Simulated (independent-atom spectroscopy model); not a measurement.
X-ray reflectivity of La₂O₃ / Al₂O₃

Simulated: specular X-ray reflectivity by Parratt recursion with Névot-Croce roughness and Henke factors; no beam divergence or background; θ is the grazing angle of incidence, not 2θ. Photon energy 8047.8 eV; layers from the top.

| layer | density (g/cm³) | thickness (nm) | roughness of its top (nm) |
| --- | --- | --- | --- |
| La₂O₃ | 6.34 | 7.32 | 0.31 |
| Al₂O₃ | 3.95 | substrate | 0.55 |

| θ (°) | log₁₀ R |
| --- | --- |
| 0.1 | -0.04 |
| 0.15 | -0.06 |
| 0.2 | -0.09 |
| 0.25 | -0.14 |
| 0.3 | -0.45 |
| 0.35 | -0.73 |
| 0.4 | -0.97 |
| 0.45 | -1.22 |
| 0.5 | -1.49 |
| 0.55 | -1.78 |
| 0.6 | -2.09 |
| 0.65 | -2.41 |
| 0.7 | -2.66 |
| 0.75 | -2.78 |
| 0.8 | -2.80 |
| 0.85 | -2.79 |
| 0.9 | -2.81 |
| 0.95 | -2.87 |
| 1 | -2.96 |
| 1.05 | -3.08 |
| 1.1 | -3.24 |
| 1.15 | -3.42 |
| 1.2 | -3.61 |
| 1.25 | -3.77 |
| 1.3 | -3.86 |
| 1.35 | -3.87 |
| 1.4 | -3.86 |
| 1.45 | -3.85 |
| 1.5 | -3.87 |
| 1.55 | -3.91 |
| 1.6 | -3.98 |
| 1.65 | -4.08 |
| 1.7 | -4.21 |
| 1.75 | -4.34 |
| 1.8 | -4.47 |
| 1.85 | -4.57 |
| 1.9 | -4.62 |
| 1.95 | -4.64 |
| 2 | -4.65 |
| 2.05 | -4.65 |

The reflectivity stays below one half from 0.3° on. Away from its ends the grid shows 1 minimum deeper than 0.02 in log₁₀ R, and log₁₀ R is -4.7 at 2.05°.
